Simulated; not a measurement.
Input:

Input:
```yaml
crystal:
  lattice:
    - [3.1373261638, 0.0, 0.0]
    - [-1.5686630819, 2.7170041578, 0.0]
    - [0.0, 0.0, 14.329898584]
  atoms:
    - { symbol: Ta, position: [0.6666666667, 0.3333333333, 0.5834051703] }
    - { symbol: Ta, position: [0.3333333333, 0.6666666667, 0.4165948297] }
    - { symbol: Ta, position: [0.3333333333, 0.6666666667, 0.0834051703] }
    - { symbol: Ta, position: [0.6666666667, 0.3333333333, 0.9165948297] }
    - { symbol: In, position: [0.6666666667, 0.3333333333, 0.25] }
    - { symbol: In, position: [0.3333333333, 0.6666666667, 0.75] }
    - { symbol: C, position: [0.0, 0.0, 0.5] }
    - { symbol: C, position: [0.0, 0.0, 0.0] }
kpoints:
  mp_grid: { grid: [15, 15, 3] }
basis: { xc_grid: 2 }
hamiltonian:
  xc: pbesol
  pseudopotentials: { kind: paw }
scf:
  occupations: { method: gaussian, width: 0.05 }
relax:
  f_tol: 0.002
  max_steps: 60
  cell: { stress_tol: 0.015 }
output: { eigenvalues: true }
```

Output (shortened):

```
Pseudopotential: Ta, paw, valence charge 13
Pseudopotential: In, paw, valence charge 13
Pseudopotential: C, paw, valence charge 4
Functional definition: PBEsol
Crystal: 8 atoms, lattice volume = 122.150 Å³
Basis set: ecut = 420 eV, 2363 PW (Γ), exchange–correlation on 48×48×192 points (8 copies of the dense FFT grid, shifted against one another)
Bands: 52, of which v1, the nominal top of the filled ones, is band 43 counted from 1 (42 counted from 0)
Symmetry: 24 space group operations
Space group: P63/mmc (ITA 194), of the structure as read, at distance tolerance 5.0e-5 Å
k-points: 54 of 675
SCF iter   1: F=—  HF=-50773.907441 eV  |F-HF|=—  |Δ(HF+E_count)|=         —  Δρ=6.14e-3  dr2=5.10e-2  ethr=1.77e-3  ⟨swp⟩=6.4  Hψ=11525  notcnv=0  defer=9
preconditioner: auto → Kerker (q_TF=auto, 2.573 Å⁻¹)
SCF iter   2: F=—  HF=-50773.897772 eV  |F-HF|=—  |Δ(HF+E_count)|=   9.67e-3  Δρ=2.40e-3  dr2=6.17e-3  ethr=5.93e-5  ⟨swp⟩=2.0  Hψ=3912  notcnv=0  defer=47
SCF iter   3: F=—  HF=-50773.897126 eV  |F-HF|=—  |Δ(HF+E_count)|=   6.46e-4  Δρ=7.87e-4  dr2=7.05e-4  ethr=7.17e-6  ⟨swp⟩=2.0  Hψ=3350  notcnv=0  defer=47
SCF iter   4: F=—  HF=-50773.897104 eV  |F-HF|=—  |Δ(HF+E_count)|=   2.20e-5  Δρ=1.00e-4  dr2=2.82e-5  ethr=8.19e-7  ⟨swp⟩=2.0  Hψ=3284  notcnv=0  defer=47
SCF iter   5: F=—  HF=-50773.897124 eV  |F-HF|=—  |Δ(HF+E_count)|=   2.01e-5  Δρ=2.77e-5  dr2=2.16e-6  ethr=3.28e-8  ⟨swp⟩=2.0  Hψ=3383  notcnv=0  defer=47
SCF iter   6: F=-50773.897124 eV  HF=-50773.897124 eV  |F-HF|=3.68e-8  |Δ(HF+E_count)|=   3.31e-7  Δρ=6.28e-6  dr2=6.06e-8  ethr=1.16e-10  ⟨swp⟩=9.0  Hψ=12998  notcnv=0
SCF 1 converged in 6 iterations: F = -50773.897124 eV  dr2 = 6.06e-8
relax step   1: F+E_penalty+E_count = -50773.89712405 eV  Δ(F+E_penalty+E_count) = +0.000e0 eV  max|allowed force component| = 6.995e-2 eV/Å  Δτ_max = 0.0000 Å  P = -0.073 GPa  Ω = 122.150 Å³  (6 SCF iters, dr2 threshold 1.00e-7 eV, accepted)
Crystal: 8 atoms, lattice volume = 122.517 Å³
Basis set: ecut = 420 eV, 2377 PW (Γ), exchange–correlation on 48×48×192 points (8 copies of the dense FFT grid, shifted against one another)
iter 1 solved again at ethr=3.37e-6 eV; its pass at ethr=3.10e-3 eV (dr2=2.90e-3 eV) is discarded
SCF iter   1: F=—  HF=-50773.896485 eV  |F-HF|=—  |Δ(HF+E_count)|=         —  Δρ=7.42e-4  dr2=2.72e-3  ethr=3.37e-6  ⟨swp⟩=2.3  Hψ=12168  notcnv=0
preconditioner: auto → Kerker (q_TF=auto, 2.572 Å⁻¹)
SCF iter   2: F=—  HF=-50773.896199 eV  |F-HF|=—  |Δ(HF+E_count)|=   2.86e-4  Δρ=3.79e-4  dr2=1.02e-3  ethr=3.16e-6  ⟨swp⟩=1.2  Hψ=2835  notcnv=0
SCF iter   3: F=—  HF=-50773.896014 eV  |F-HF|=—  |Δ(HF+E_count)|=   1.85e-4  Δρ=1.46e-4  dr2=1.40e-4  ethr=1.18e-6  ⟨swp⟩=2.0  Hψ=3118  notcnv=0
SCF iter   4: F=—  HF=-50773.896007 eV  |F-HF|=—  |Δ(HF+E_count)|=   6.69e-6  Δρ=4.75e-5  dr2=4.34e-6  ethr=1.63e-7  ⟨swp⟩=2.0  Hψ=3730  notcnv=0
SCF iter   5: F=-50773.896006 eV  HF=-50773.896006 eV  |F-HF|=1.04e-7  |Δ(HF+E_count)|=   9.74e-7  Δρ=9.65e-6  dr2=1.58e-7  ethr=3.56e-10  ⟨swp⟩=5.7  Hψ=12939  notcnv=0
SCF 2 converged in 5 iterations: F = -50773.896006 eV  dr2 = 1.58e-7
relax step   2: F+E_penalty+E_count = -50773.89600629 eV  Δ(F+E_penalty+E_count) = +1.118e-3 eV  max|allowed force component| = 9.768e-2 eV/Å  Δτ_max = 0.0072 Å  P = -0.266 GPa  Ω = 122.517 Å³  energy of the carried Pulay correction = -3.207e-4 eV  (5 SCF …
Crystal: 8 atoms, lattice volume = 122.194 Å³
iter 1 solved again at ethr=1.06e-6 eV; its pass at ethr=3.10e-3 eV (dr2=9.11e-4 eV) is discarded
SCF iter   1: F=—  HF=-50773.897624 eV  |F-HF|=—  |Δ(HF+E_count)|=         —  Δρ=4.35e-4  dr2=8.40e-4  ethr=1.06e-6  ⟨swp⟩=2.3  Hψ=12296  notcnv=0
preconditioner: auto → Kerker (q_TF=auto, 2.573 Å⁻¹)
SCF iter   2: F=—  HF=-50773.897530 eV  |F-HF|=—  |Δ(HF+E_count)|=   9.43e-5  Δρ=2.40e-4  dr2=3.36e-4  ethr=9.77e-7  ⟨swp⟩=1.0  Hψ=2808  notcnv=0
SCF iter   3: F=—  HF=-50773.897461 eV  |F-HF|=—  |Δ(HF+E_count)|=   6.91e-5  Δρ=6.75e-5  dr2=2.89e-5  ethr=3.91e-7  ⟨swp⟩=2.0  Hψ=3287  notcnv=0
SCF iter   4: F=—  HF=-50773.897471 eV  |F-HF|=—  |Δ(HF+E_count)|=   1.03e-5  Δρ=2.56e-5  dr2=1.15e-6  ethr=3.36e-8  ⟨swp⟩=2.0  Hψ=3714  notcnv=0
SCF iter   5: F=—  HF=-50773.897478 eV  |F-HF|=—  |Δ(HF+E_count)|=   7.15e-6  Δρ=4.91e-6  dr2=3.77e-8  ethr=1.34e-9  ⟨swp⟩=2.0  Hψ=3582  notcnv=0
SCF iter   6: F=—  HF=-50773.897478 eV  |F-HF|=—  |Δ(HF+E_count)|=   1.17e-8  Δρ=1.30e-6  dr2=2.97e-9  ethr=4.38e-11  ⟨swp⟩=2.0  Hψ=4277  notcnv=0
SCF iter   7: F=—  HF=-50773.897478 eV  |F-HF|=—  |Δ(HF+E_count)|=  9.31e-10  Δρ=3.89e-7  dr2=4.51e-10  ethr=3.46e-12  ⟨swp⟩=2.0  Hψ=4224  notcnv=0
SCF iter   8: F=—  HF=-50773.897478 eV  |F-HF|=—  |Δ(HF+E_count)|=  5.09e-11  Δρ=9.87e-8  dr2=1.21e-11  ethr=1.00e-12  ⟨swp⟩=2.0  Hψ=3349  notcnv=0
SCF iter   9: F=-50773.897478 eV  HF=-50773.897478 eV  |F-HF|=0.00e0  |Δ(HF+E_count)|=  2.18e-11  Δρ=1.52e-8  dr2=2.69e-13  ethr=1.00e-12  ⟨swp⟩=5.9  Hψ=11412  notcnv=0
SCF 3 converged in 9 iterations: F = -50773.897478 eV  dr2 = 2.69e-13
relax step   3: F+E_penalty+E_count = -50773.89747846 eV  Δ(F+E_penalty+E_count) = -3.544e-4 eV  max|allowed force component| = 1.780e-4 eV/Å  Δτ_max = 0.0026 Å  P = +0.015 GPa  Ω = 122.194 Å³  energy of the carried Pulay correction = -3.891e-5 eV  (9 SCF iters, accepted)
Crystal: 8 atoms, lattice volume = 122.207 Å³
iter 1 solved again at ethr=6.38e-10 eV; its pass at ethr=3.10e-3 eV (dr2=5.49e-7 eV) is discarded
SCF iter   1: F=—  HF=-50773.897447 eV  |F-HF|=—  |Δ(HF+E_count)|=         —  Δρ=2.00e-5  dr2=6.59e-7  ethr=6.38e-10  ⟨swp⟩=3.2  Hψ=14032  notcnv=0
preconditioner: auto → Kerker (q_TF=auto, 2.573 Å⁻¹)
SCF iter   2: F=—  HF=-50773.897469 eV  |F-HF|=—  |Δ(HF+E_count)|=   2.24e-5  Δρ=1.12e-5  dr2=2.44e-7  ethr=6.38e-10  ⟨swp⟩=2.0  Hψ=3361  notcnv=0
SCF iter   3: F=—  HF=-50773.897469 eV  |F-HF|=—  |Δ(HF+E_count)|=   9.07e-8  Δρ=2.12e-6  dr2=9.71e-9  ethr=2.84e-10  ⟨swp⟩=2.0  Hψ=3730  notcnv=0
SCF iter   4: F=-50773.897469 eV  HF=-50773.897469 eV  |F-HF|=2.76e-10  |Δ(HF+E_count)|=   3.27e-9  Δρ=6.79e-7  dr2=5.14e-10  ethr=1.68e-12  ⟨swp⟩=5.1  Hψ=10513  notcnv=0
SCF 4 converged in 4 iterations: F = -50773.897469 eV  dr2 = 5.14e-10
relax step   4: F+E_penalty+E_count = -50773.89746912 eV  Δ(F+E_penalty+E_count) = +9.334e-6 eV  max|allowed force component| = 1.439e-4 eV/Å  Δτ_max = 0.0000 Å  P = -0.004 GPa  Ω = 122.207 Å³  energy of the carried Pulay correction = -4.963e-5 eV  (4 SCF …
Crystal: 8 atoms, lattice volume = 122.207 Å³
iter 1 solved again at ethr=1.32e-8 eV; its pass at ethr=3.10e-3 eV (dr2=1.13e-5 eV) is discarded
SCF iter   1: F=—  HF=-50773.897484 eV  |F-HF|=—  |Δ(HF+E_count)|=         —  Δρ=2.84e-5  dr2=2.12e-8  ethr=1.32e-8  ⟨swp⟩=4.1  Hψ=20302  notcnv=0
preconditioner: auto → Kerker (q_TF=auto, 2.573 Å⁻¹)
SCF iter   2: F=—  HF=-50773.897506 eV  |F-HF|=—  |Δ(HF+E_count)|=   2.20e-5  Δρ=1.44e-5  dr2=5.58e-9  ethr=2.47e-11  ⟨swp⟩=2.0  Hψ=4801  notcnv=0
SCF iter   3: F=—  HF=-50773.897506 eV  |F-HF|=—  |Δ(HF+E_count)|=   6.37e-8  Δρ=1.81e-7  dr2=2.91e-11  ethr=6.48e-12  ⟨swp⟩=1.0  Hψ=2808  notcnv=0
SCF iter   4: F=—  HF=-50773.897506 eV  |F-HF|=—  |Δ(HF+E_count)|=    0.00e0  Δρ=8.15e-8  dr2=8.48e-12  ethr=1.00e-12  ⟨swp⟩=7.7  Hψ=12477  notcnv=0
SCF iter   5: F=-50773.897506 eV  HF=-50773.897506 eV  |F-HF|=1.46e-11  |Δ(HF+E_count)|=  2.18e-11  Δρ=2.29e-8  dr2=7.29e-13  ethr=1.00e-12  ⟨swp⟩=5.2  Hψ=10676  notcnv=0
SCF 5 converged in 5 iterations: F = -50773.897506 eV  dr2 = 7.29e-13
relax step   5: F+E_penalty+E_count = -50773.89750596 eV  Δ(F+E_penalty+E_count) = -3.684e-5 eV  max|allowed force component| = 1.504e-4 eV/Å  Δτ_max = 0.0000 Å  P = -0.004 GPa  Ω = 122.207 Å³  stress off target by 4.96e-3 GPa  SCF on the basis re-selected at …
basis re-selected at this cell: Δ(F+E_penalty+E_count) = -3.684e-5 eV, ΔP = +0.001 GPa vs the last step
the relaxation is at rest under the 24 symmetry operations that the run kept from its start: a minimum is not shown …
SCF converged after 5 iterations
Stability not checked: this state was not tested for a lower state beside it, because too few of the mixer's solves of this state at the end of the SCF gave a …
Free energy (F): -50773.897506 eV
Harris-Foulkes:  -50773.897506 eV  (|F-HF|=1.46e-11)
Internal energy: -50773.894793 eV  (E = F + TS)
E sigma→0 (E₀):  -50773.896149 eV
Entropy (-TS):   -0.002713 eV (-0.339 meV/atom)
Fermi energy:    17.510761 eV
--- Per-component energies (eV) ---
  E_band       = -339.486558
  E_kinetic    = 2139.248737
  E_local      = -4337.958891  (includes V_loc(G=0)·N_el)
  E_nonlocal   = 857.941883
  E_hartree    = 1612.214762
  E_xc         = -1396.990414
  E_vxc        = -1142.469729  (∫ρ·V_xc dr)
  E_paw        = -41448.968153  (= ΣΔE_a)
  E_vpaw       = -1080.678701  (= ΣTr[D̂ρ^β])
  E_aug_tail   = 0.000632  (compensation charges beyond the density's cutoff)
  E_ewald      = -8200.751941
  E_core_change = 1.368592  (= ΣΔE_core)
  E_smearing   = -0.002713  (= −TS)
  E_closure    = 0.000000  (closes the sum)
  Σ components = -50773.897506   (vs F -50773.897506, Δ=0.00e0)
  [band-id]    e_kinetic+e_local+e_nonlocal+2·e_hartree+e_vxc+e_vpaw+e_augmentation_tail = -339.486545   (vs E_band -339.486558, Δ=1.26e-5)
--- Forces (eV/Å), atoms counted from 1 ---
  atom   1  Ta     0.00000000     0.00000000     0.00015040
  atom   2  Ta     0.00000000     0.00000000    -0.00015040
  atom   3  Ta     0.00000000     0.00000000     0.00015040
  atom   4  Ta     0.00000000     0.00000000    -0.00015040
  atom   5  In     0.00000000     0.00000000     0.00000000
  atom   6  In     0.00000000     0.00000000     0.00000000
  atom   7  C      0.00000000     0.00000000     0.00000000
  atom   8  C      0.00000000     0.00000000     0.00000000
  max |Σ_I F_I| component: 5.55e-17 eV/Å
--- Stress (GPa, compression-positive) ---
       -0.004959       0.000000       0.000000
        0.000000      -0.004959       0.000000
        0.000000       0.000000      -0.001911
  P = ⅓ Tr σ = -0.0039 GPa (-0.039 kbar)
--- Band table (eV; the first three rows and the last of 54) ---
  k-point 0: bands = ["-50.7471", "-50.7470", "-50.7011", "-50.7011", "-17.6963", "-17.6930", "-17.1410", "-17.1372", "-17.0636", "-17.0636", "-17.0636", "-17.0636", "-16.9916", "-16.9916", "-16.9915", "-16.9915", "2.6240", "2.6346", "2.6879", "2.6879", …
  k-point 1: bands = ["-50.7471", "-50.7471", "-50.7011", "-50.7011", "-17.6955", "-17.6939", "-17.1400", "-17.1382", "-17.0636", "-17.0636", "-17.0636", "-17.0636", "-16.9916", "-16.9916", "-16.9915", "-16.9915", "2.6267", "2.6320", "2.6880", "2.6880", …
  k-point 2: bands = ["-50.7452", "-50.7452", "-50.7001", "-50.7001", "-17.6898", "-17.6867", "-17.1545", "-17.1512", "-17.0767", "-17.0764", "-17.0722", "-17.0722", "-17.0126", "-17.0126", "-16.9942", "-16.9941", "2.6381", "2.6467", "2.6834", "2.6848", …
  k-point 53: bands = ["-50.6877", "-50.6877", "-50.6877", "-50.6877", "-17.5370", "-17.5368", "-17.5270", "-17.5270", "-17.5265", "-17.5265", "-17.3187", "-17.3186", "-17.1777", "-17.1777", "-17.1774", "-17.1774", "2.7649", "2.7670", "2.7707", "2.7707", …
--- Relaxed structure (4 steps of the walk, 3 accepted, 1 SCFs on fresh bases) ---
  F+E_penalty+E_count = -50773.89750596 eV   max|allowed force component| = 1.504e-4 eV/Å   (the final SCF, on the basis selected at the relaxed cell)
  cell:  # Å, volume = 122.2066 Å³
    - [3.136864578412001, 0.0, 0.0]
    - [-1.5684322892060005, 2.716604413136356, 0.0]
    - [-1.6219027109020895e-19, 0.0, 14.340772179507056]
  atoms:
    - { symbol: Ta, position: [0.6666666666666667, 0.33333333333333337, 0.5832186810381287] }
    - { symbol: Ta, position: [0.33333333333333337, 0.6666666666666667, 0.41678131896187137] }
    - { symbol: Ta, position: [0.33333333333333337, 0.6666666666666667, 0.08321868103812864] }
    - { symbol: Ta, position: [0.6666666666666667, 0.33333333333333337, 0.9167813189618713] }
    - { symbol: In, position: [0.6666666666666667, 0.33333333333333337, 0.25] }
    - { symbol: In, position: [0.33333333333333337, 0.6666666666666667, 0.7500000000000001] }
    - { symbol: C, position: [0.0, 0.0, 0.5] }
    - { symbol: C, position: [0.0, 0.0, 0.0] }
```

Cost: very roughly 60 core-seconds on shared cores.

Space group P6_3/mmc. The first step of the workflow began from a Materials Project structure, measured or hypothetical; the Crystallography Open Database copy checked does not list it. Whether it is the stable phase at ambient conditions was not checked. The cell was relaxed with PBEsol under the symmetry of its start; its stability against distortions is not shown here. No spin polarisation was allowed. Spin–orbit coupling is left out wherever it is not named.

Potentials: the later of the program's two PAW sets.

The program is a plane-wave DFT code.
